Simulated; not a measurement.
A run. Input:

Input:
```yaml
crystal:
  lattice:
    - [2.9282003697, 0.0, 0.0]
    - [-1.4641001849, 2.5358959075, 0.0]
    - [0.0, 0.0, 32.0]
  periodic: [true, true, false]
  atoms:
    - { symbol: B, position: [0.3333333333, 0.6666666667, 0.5] }
    - { symbol: B, position: [0.6666666667, 0.3333333333, 0.5] }
    - { symbol: Ti, position: [0.0, 0.0, 0.5483814798] }
    - { symbol: Ti, position: [0.0, 0.0, 0.4516185202] }
kpoints:
  mp_grid: { grid: [24, 24, 1] }
hamiltonian:
  xc: r2scan
  dispersion: d4
  pseudopotentials: { kind: paw }
scf:
  occupations: { method: gaussian, width: 0.05 }
relax:
  f_tol: 0.005
  max_steps: 150
output:
  eigenvalues: true
  stress: true
  write_potential: true
  volumetric_format: []
```

Output (shortened):

```
WARN output.stress: scf.convergence.dr2_threshold = 2.5e-8 eV (the default of a walk held to its f_tol) is looser than the 4e-10 eV advised for a printed …
Pseudopotential: B, paw, valence charge 3
Pseudopotential: Ti, paw, valence charge 12
Functional definition: r2SCAN
Crystal: 4 atoms, lattice volume = 237.620 Å³
Basis set: ecut = 500 eV, 6093 PW (Γ), exchange–correlation on 96×96×960 points (64 copies of the dense FFT grid, shifted against one another)
Bands: 19, of which v1, the nominal top of the filled ones, is band 15 counted from 1 (14 counted from 0)
Symmetry: 24 space group operations
Space group: P6/mmm (ITA 191), of the structure as read, at distance tolerance 6.2e-5 Å
k-points: 61 of 576
SCF iter   1: F=—  HF=-5323.036261 eV  |F-HF|=—  |Δ(HF+E_count)|=         —  Δρ=6.98e-3  dr2=1.70e-1  dr2_τ=3.79e-1  ethr=1.77e-3  ⟨swp⟩=11.2  Hψ=8739  notcnv=0
preconditioner: auto → LDOS
SCF iter   2: F=—  HF=-5323.091983 eV  |F-HF|=—  |Δ(HF+E_count)|=   5.57e-2  Δρ=4.35e-3  dr2=3.63e-2  dr2_τ=5.18e-3  ethr=5.68e-4  ⟨swp⟩=4.1  Hψ=3556  notcnv=0  defer=11
SCF iter   3: F=—  HF=-5323.102683 eV  |F-HF|=—  |Δ(HF+E_count)|=   1.07e-2  Δρ=1.18e-3  dr2=9.71e-3  dr2_τ=1.30e-4  ethr=1.21e-4  ⟨swp⟩=3.3  Hψ=2843  notcnv=0  defer=11
SCF iter   4: F=—  HF=-5323.102648 eV  |F-HF|=—  |Δ(HF+E_count)|=   3.45e-5  Δρ=4.63e-4  dr2=6.58e-4  dr2_τ=9.88e-6  ethr=3.24e-5  ⟨swp⟩=3.0  Hψ=2021  notcnv=0  defer=11
SCF iter   5: F=—  HF=-5323.102742 eV  |F-HF|=—  |Δ(HF+E_count)|=   9.33e-5  Δρ=1.32e-4  dr2=3.36e-5  dr2_τ=1.44e-6  ethr=2.19e-6  ⟨swp⟩=3.8  Hψ=2667  notcnv=0  defer=11
SCF iter   6: F=—  HF=-5323.102753 eV  |F-HF|=—  |Δ(HF+E_count)|=   1.16e-5  Δρ=5.75e-5  dr2=1.18e-5  dr2_τ=5.95e-7  ethr=1.12e-7  ⟨swp⟩=3.8  Hψ=2771  notcnv=0  defer=11
SCF iter   7: F=—  HF=-5323.102753 eV  |F-HF|=—  |Δ(HF+E_count)|=   7.93e-8  Δρ=2.15e-5  dr2=1.61e-6  dr2_τ=2.44e-8  ethr=3.94e-8  ⟨swp⟩=2.9  Hψ=2217  notcnv=0  defer=11
SCF iter   8: F=-5323.102754 eV  HF=-5323.102754 eV  |F-HF|=1.41e-7  |Δ(HF+E_count)|=   1.38e-6  Δρ=8.31e-6  dr2=5.05e-7  dr2_τ=5.83e-9  ethr=2.08e-9  ⟨swp⟩=22.4  Hψ=13980  notcnv=0
SCF 1 converged in 8 iterations: F = -5323.102754 eV  dr2 = 5.05e-7
relax step   1: F+E_penalty+E_count = -5323.10275432 eV  Δ(F+E_penalty+E_count) = +0.000e0 eV  max|allowed force component| = 3.088e-1 eV/Å  Δτ_max = 0.0000 Å  (8 SCF iters, dr2 threshold 6.25e-7 eV, accepted)
Crystal: 4 atoms, lattice volume = 237.620 Å³
iter 1 solved again at ethr=3.82e-5 eV; its pass at ethr=3.10e-3 eV (dr2=1.15e-2 eV) is discarded
SCF iter   1: F=—  HF=-5323.091465 eV  |F-HF|=—  |Δ(HF+E_count)|=         —  Δρ=9.59e-4  dr2=9.23e-3  dr2_τ=3.43e-2  ethr=3.82e-5  ⟨swp⟩=2.9  Hψ=4612  notcnv=0  defer=12
preconditioner: auto → LDOS
SCF iter   2: F=—  HF=-5323.108120 eV  |F-HF|=—  |Δ(HF+E_count)|=   1.67e-2  Δρ=6.16e-4  dr2=1.42e-3  dr2_τ=5.29e-5  ethr=3.08e-5  ⟨swp⟩=3.1  Hψ=2741  notcnv=0  defer=12
SCF iter   3: F=—  HF=-5323.108768 eV  |F-HF|=—  |Δ(HF+E_count)|=   6.48e-4  Δρ=2.13e-4  dr2=1.28e-4  dr2_τ=8.79e-6  ethr=4.72e-6  ⟨swp⟩=3.5  Hψ=2672  notcnv=0  defer=12
SCF iter   4: F=—  HF=-5323.108788 eV  |F-HF|=—  |Δ(HF+E_count)|=   1.99e-5  Δρ=6.38e-5  dr2=9.34e-6  dr2_τ=3.46e-7  ethr=4.28e-7  ⟨swp⟩=3.7  Hψ=2479  notcnv=0  defer=12
SCF iter   5: F=-5323.108808 eV  HF=-5323.108806 eV  |F-HF|=2.12e-6  |Δ(HF+E_count)|=   1.79e-5  Δρ=2.12e-5  dr2=1.15e-6  dr2_τ=2.67e-8  ethr=1.99e-8  ⟨swp⟩=24.0  Hψ=15510  notcnv=0
SCF 2 converged in 5 iterations: F = -5323.108808 eV  dr2 = 1.15e-6
  Residual-converged pass: ⟨swp⟩=1.0  Hψ=1407  notcnv=0  max |occ|·‖R‖ = 7.0e-9 eV (tolerance 1.0e-8 eV)  dr2=1.15e-6  dr2_τ=2.67e-8  dr2_onsite=1.59e-8  max |Δocc| = 5.8e-10
relax step   2: F+E_penalty+E_count = -5323.10880819 eV  Δ(F+E_penalty+E_count) = -6.054e-3 eV  max|allowed force component| = 6.012e-2 eV/Å  Δτ_max = 0.0165 Å  (5 SCF iters, dr2 threshold 5.96e-6 eV, accepted)
Crystal: 4 atoms, lattice volume = 237.620 Å³
SCF iter   1: F=—  HF=-5323.108078 eV  |F-HF|=—  |Δ(HF+E_count)|=         —  Δρ=2.46e-4  dr2=6.50e-4  dr2_τ=2.12e-3  ethr=1.89e-5  ⟨swp⟩=2.2  Hψ=2766  notcnv=0  defer=12
preconditioner: auto → LDOS
SCF iter   2: F=—  HF=-5323.109048 eV  |F-HF|=—  |Δ(HF+E_count)|=   9.70e-4  Δρ=1.56e-4  dr2=1.22e-4  dr2_τ=4.00e-6  ethr=2.17e-6  ⟨swp⟩=3.3  Hψ=2828  notcnv=0  defer=12
SCF iter   3: F=—  HF=-5323.109056 eV  |F-HF|=—  |Δ(HF+E_count)|=   7.73e-6  Δρ=5.39e-5  dr2=7.58e-6  dr2_τ=4.16e-7  ethr=4.05e-7  ⟨swp⟩=3.7  Hψ=2566  notcnv=0  defer=12
SCF iter   4: F=—  HF=-5323.109059 eV  |F-HF|=—  |Δ(HF+E_count)|=   3.13e-6  Δρ=1.92e-5  dr2=7.79e-7  dr2_τ=2.69e-8  ethr=2.53e-8  ⟨swp⟩=3.2  Hψ=2324  notcnv=0  defer=12
SCF iter   5: F=-5323.109060 eV  HF=-5323.109060 eV  |F-HF|=1.62e-7  |Δ(HF+E_count)|=   1.60e-6  Δρ=5.72e-6  dr2=8.78e-8  dr2_τ=2.78e-9  ethr=7.53e-10  ⟨swp⟩=21.4  Hψ=13836  notcnv=0
SCF 3 converged in 5 iterations: F = -5323.109060 eV  dr2 = 8.78e-8
relax step   3: F+E_penalty+E_count = -5323.10906048 eV  Δ(F+E_penalty+E_count) = -2.523e-4 eV  max|allowed force component| = 1.198e-3 eV/Å  Δτ_max = 0.0041 Å  (5 SCF iters, dr2 threshold 2.26e-7 eV, accepted)
Crystal: 4 atoms, lattice volume = 237.620 Å³
iter 1 solved again at ethr=2.92e-10 eV; its pass at ethr=3.10e-3 eV (dr2=8.77e-8 eV) is discarded
SCF iter   1: F=—  HF=-5323.109060 eV  |F-HF|=—  |Δ(HF+E_count)|=         —  Δρ=5.72e-6  dr2=8.78e-8  dr2_τ=2.79e-9  ethr=2.92e-10  ⟨swp⟩=1.0  Hψ=3782  notcnv=0
preconditioner: auto → LDOS
SCF iter   2: F=—  HF=-5323.109060 eV  |F-HF|=—  |Δ(HF+E_count)|=   1.54e-7  Δρ=3.18e-6  dr2=3.05e-8  dr2_τ=9.81e-10  ethr=2.92e-10  ⟨swp⟩=3.2  Hψ=2377  notcnv=0
SCF iter   3: F=-5323.109061 eV  HF=-5323.109061 eV  |F-HF|=2.23e-9  |Δ(HF+E_count)|=   3.14e-8  Δρ=2.11e-6  dr2=1.41e-8  dr2_τ=6.44e-10  ethr=8.33e-11  ⟨swp⟩=16.1  Hψ=11507  notcnv=0
SCF 4 converged in 3 iterations: F = -5323.109061 eV  dr2 = 1.41e-8
relax step   4: F+E_penalty+E_count = -5323.10906050 eV  Δ(F+E_penalty+E_count) = -2.571e-8 eV  max|allowed force component| = 1.316e-3 eV/Å  Δτ_max = 0.0000 Å  (3 SCF iters, accepted)
Crystal: 4 atoms, lattice volume = 237.620 Å³
iter 1 solved again at ethr=4.68e-11 eV; its pass at ethr=3.10e-3 eV (dr2=1.40e-8 eV) is discarded
SCF iter   1: F=—  HF=-5323.109061 eV  |F-HF|=—  |Δ(HF+E_count)|=         —  Δρ=2.11e-6  dr2=1.41e-8  dr2_τ=6.44e-10  ethr=4.68e-11  ⟨swp⟩=1.0  Hψ=9194  notcnv=0
preconditioner: auto → LDOS
SCF iter   2: F=-5323.109061 eV  HF=-5323.109061 eV  |F-HF|=3.04e-9  |Δ(HF+E_count)|=   8.81e-9  Δρ=1.64e-6  dr2=7.80e-9  dr2_τ=4.88e-10  ethr=4.68e-11  ⟨swp⟩=15.6  Hψ=11412  notcnv=0
SCF 5 converged in 2 iterations: F = -5323.109061 eV  dr2 = 7.80e-9
WARN: The output density's exchange-correlation potential varies sharply where the density is thin …
the relaxation is at rest under the 24 symmetry operations that the run kept from its start: a minimum is not shown …
SCF converged after 2 iterations
Stability not checked: this state was not tested for a lower state beside it, because too few of the mixer's solves of this state at the end of the SCF gave a …
Free energy (F): -5323.109061 eV
Harris-Foulkes:  -5323.109061 eV  (|F-HF|=3.04e-9)
Internal energy: -5323.103086 eV  (E = F + TS)
E sigma→0 (E₀):  -5323.106073 eV
Entropy (-TS):   -0.005974 eV (-1.494 meV/atom)
Fermi energy:    -4.928408 eV
--- Per-component energies (eV) ---
  E_band       = -859.585732
  E_kinetic    = 652.287002
  E_local      = -70776.248608  (includes V_loc(G=0)·N_el)
  E_nonlocal   = 37.129606
  E_hartree    = 34962.058733
  E_xc         = -251.276647
  E_vxc        = -352.630388  (∫ρ·V_xc dr)
  E_paw        = -2274.399044  (= ΣΔE_a)
  E_vpaw       = -366.938787  (= ΣTr[D̂ρ^β])
  E_aug_tail   = 0.000175  (compensation charges beyond the density's cutoff)
  E_vtau       = 22.705880  (kinetic-family band-sum trace: ∫τ·v_τ [+ j·A + Jᵃ·Aᵃ] dr)
  E_ewald      = 32328.157430
  E_disp       = -0.267935  (pairwise vdW)
  E_core_change = -0.543798  (= ΣΔE_core)
  E_smearing   = -0.005974  (= −TS)
  E_closure    =  0.000000  (closes the sum)
  Σ components = -5323.109061   (vs F -5323.109061, Δ=0.00e0)
  [band-id]    e_kinetic+e_local+e_nonlocal+2·e_hartree+e_vxc+e_vpaw+e_augmentation_tail+e_vtau = -859.577654   (vs E_band -859.585732, Δ=8.08e-3)
--- Forces (eV/Å), atoms counted from 1 ---
  atom   1  B      0.00000000     0.00000000     0.00000000
  atom   2  B      0.00000000     0.00000000     0.00000000
  atom   3  Ti     0.00000000     0.00000000     0.00128436
  atom   4  Ti     0.00000000     0.00000000    -0.00128436
  max |Σ_I F_I| component: 0.00e0 eV/Å
--- 2D stress c σ (N/m, compression-positive) ---
        6.035893       0.000000       0.000000
        0.000000       6.035893       0.000000
        0.000000       0.000000       0.000000
  P = ½ c Tr σ = 6.0359 N/m
--- Band table (eV; the first three rows and the last of 61) ---
  k-point 0: bands = ["-64.1755", "-64.1640", "-39.6854", "-39.5395", "-39.0306", "-39.0306", "-39.0189", "-39.0189", "-18.7110", "-11.8832", "-7.7731", "-6.8192", "-6.8192", "-5.3456", "-5.1700", "-4.0242", "-4.0242", "-3.9557", "-3.9557"]
  k-point 1: bands = ["-64.1741", "-64.1626", "-39.6836", "-39.5380", "-39.0402", "-39.0328", "-39.0282", "-39.0210", "-18.6806", "-11.8373", "-7.7335", "-6.9729", "-6.8800", "-5.3535", "-5.2033", "-4.0912", "-3.9884", "-3.9447", "-3.9046"]
  k-point 2: bands = ["-64.1700", "-64.1586", "-39.6784", "-39.5337", "-39.0681", "-39.0554", "-39.0391", "-39.0270", "-18.5900", "-11.7018", "-7.6190", "-7.3981", "-7.0523", "-5.3802", "-5.2637", "-4.2829", "-3.8985", "-3.8825", "-3.8055"]
  k-point 60: bands = ["-64.0826", "-64.0720", "-39.5617", "-39.4403", "-39.4089", "-39.4089", "-39.3866", "-39.3866", "-14.0447", "-14.0447", "-12.1045", "-7.6803", "-7.6803", "-4.9926", "-4.9926", "-4.5944", "-4.5944", "-2.5842", "-2.5079"]
--- Relaxed structure (4 steps of the walk, 4 accepted, 0 SCFs on fresh bases) ---
  F+E_penalty+E_count = -5323.10906050 eV   max|allowed force component| = 1.316e-3 eV/Å
  cell:  # Å, volume = 237.6196 Å³
    - [2.928200369681995, 2.8867508876017865e-11, 0.0]
    - [-1.4641001848659976, 2.5358959075011587, 0.0]
    - [0.0, 0.0, 32.0]
  atoms:
    - { symbol: B, position: [0.33333333333333337, 0.6666666666666667, 0.5] }
    - { symbol: B, position: [0.6666666666666665, 0.33333333333333337, 0.5] }
    - { symbol: Ti, position: [0.0, 0.0, 0.5490246311666248] }
    - { symbol: Ti, position: [0.0, 0.0, 0.45097536883337513] }
```

Cost: about 5 core-minutes (a rough figure) on shared cores.

This run is a variant of the relaxed cell: strain -2 % along x, -2 % along y, atoms relaxed.

The layer was typed in or built on a layer type; whether it exists free-standing was not checked. The strained cell keeps its size and symmetry.

Potentials: the later of the program's two PAW sets.

The program is a plane-wave DFT code.
